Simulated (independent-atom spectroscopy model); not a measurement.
**X-ray reflectivity of TiN / TaN / CaF₂ / Al₂O₃ / Si**

Simulated: specular X-ray reflectivity by Parratt recursion with Névot-Croce roughness and Henke factors; no beam divergence or background; θ is the grazing angle of incidence, not 2θ. Photon energy 17479.3 eV; layers from the top.

```
layer  density (g/cm³)  thickness (nm)  roughness of its top (nm)
  TiN              4.5            25.5                        0.4
  TaN             12.7            29.9                       0.85
 CaF₂             2.74            4.41                       0.93
Al₂O₃             3.69            12.1                       0.29
   Si             2.33       substrate                       0.72
```

(θ (°), log₁₀ R): (0.060, -0.01), (0.070, -0.01), (0.080, -0.01), (0.090, -0.01), (0.100, -0.01), (0.110, -0.02), (0.120, -0.02), (0.130, -0.03), (0.140, -0.07), (0.150, -0.33), (0.160, -0.21), (0.170, -0.12), (0.180, -0.18), (0.190, -0.34), (0.200, -0.34), (0.210, -0.33), (0.220, -0.56), (0.230, -0.89), (0.240, -1.30), (0.250, -1.84), (0.260, -1.75), (0.270, -1.19), (0.280, -1.30), (0.290, -2.07), (0.300, -2.07), (0.310, -2.24), (0.320, -2.18), (0.330, -1.96), (0.340, -2.18), (0.350, -2.34), (0.360, -2.07), (0.370, -2.22), (0.380, -2.98), (0.390, -2.93), (0.400, -3.20), (0.410, -2.89), (0.420, -2.39), (0.430, -2.45), (0.440, -2.93), (0.450, -4.00), (0.460, -4.12), (0.470, -4.25), (0.480, -3.40), (0.490, -2.82), (0.500, -2.82), (0.510, -3.36), (0.520, -3.77), (0.530, -3.68), (0.540, -4.91), (0.550, -3.88)

The reflectivity stays below one half from 0.19° on. Away from its ends the grid shows 9 minima deeper than 0.02 in log₁₀ R, and log₁₀ R is -3.9 at 0.55°. Above the critical angle this step would barely resolve the fastest fringes.
